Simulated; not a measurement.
Question: Each is relaxed and computed with plane-wave PAW r²SCAN. Which is the only one for which this level gives a gap, with EuZn2P2 run ferromagnetic and no Hubbard U?
A) EuZn2P2, P-3m1 (Eu on 1a, Zn on 2d, P on 2d)
B) Sc2C, P-3m1 (Sc on 2d, C on 1b)
C) ZrCu2P2, P-3m1 (Zr on 1a, Cu on 2d, P on 2d)
D) Ce2SeN2, P-3m1 (Ce on 2d, Se on 1a, N on 2d)

Answer: D, Ce2SeN2, P-3m1 (Ce on 2d, Se on 1a, N on 2d). Ce2SeN2: gap 1.10 eV (indirect); Sc2C: metal; ZrCu2P2: metal; EuZn2P2: metal. Not all of these metals are metals in nature: real EuZn2P2 is an antiferromagnetic semiconductor, which this ferromagnetic run without a U misses, and Sc2C has been reported as a semiconductor too. The 4f shell is in the valence, and the state reached may lie above the lowest one. Spin orders computed, not proven ground states: EuZn2P2, P-3m1 (Eu on 1a, Zn on 2d, P on 2d) ferromagnetic. Standing as an ambient phase not checked: Ce2SeN2, P-3m1 (Ce on 2d, Se on 1a, N on 2d); Sc2C, P-3m1 (Sc on 2d, C on 1b); ZrCu2P2, P-3m1 (Zr on 1a, Cu on 2d, P on 2d); EuZn2P2, P-3m1 (Eu on 1a, Zn on 2d, P on 2d). All cells were relaxed under the symmetry of their starts (and spin orders); stability against distortions was not tested throughout. Rows with no word on spin ran without spin polarisation. No Hubbard U is applied. Scalar-relativistic: spin–orbit coupling is off unless named, which matters more the heavier the elements.

Potentials: the later of the program's two PAW sets.
